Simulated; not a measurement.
Co₂W and its competing phases

The calculation used DFT PBE, scalar-relativistic, plane waves, PAW. Settings: cutoff 420 eV, Γ-centred meshes spaced at most about 0.3 Å⁻¹, and about 0.25 Å⁻¹ or finer for metals (2π included), Gaussian smearing. Spin is collinear.

The zero of energy is the elements' standard structures at the same level; no fitted shifts are applied.

Temperature and zero-point effects are left out. These runs have no spin–orbit coupling, which can matter for W. The magnetic state reached may not be the lowest.

The competitors are the elements and 3 reference phases of this chemical system (from databases or known types: Co3W, CoW, CoW3), relaxed at the same level; some compounds that the Crystallography Open Database lists (Co7W6) aren't among them, so the margin is a lower bound.

The candidate was reached from: Co and W ordered on fcc sites.

```yaml
crystal:
  lattice:
    - [-1.32189, 1.32189, 5.37386]
    - [1.32189, -1.32189, 5.37386]
    - [1.32189, 1.32189, -5.37386]
  atoms:
    - { symbol: Co, position: [0.82278, 0.82278, 0.00000] }
    - { symbol: Co, position: [0.17722, 0.17722, 0.00000] }
    - { symbol: W, position: [0.50000, 0.50000, 0.00000] }
```

The lowest competing mixture at this composition:

| phase | space group | source | share of atoms | ΔE_f (eV/atom) |
| --- | --- | --- | --- | --- |
| W | - | element | 0.1111 | 0.000 |
| Co3W | P6_3/mmc (No. 194) | COD | 0.8889 | -0.090 |

Task: What are the hull's energy here, the candidate's formation energy and its margin?

Result: The hull lies at -0.080 eV/atom, the weighted sum of the last column. The candidate has 0.128 eV/atom, which is at least 0.21 eV/atom above it. The candidate matches no cell in the subsets of the Crystallography Open Database and the Materials Project at hand. A phase this far over the hull is unlikely to be made. It carries parallel moments up to 1.2 μB.
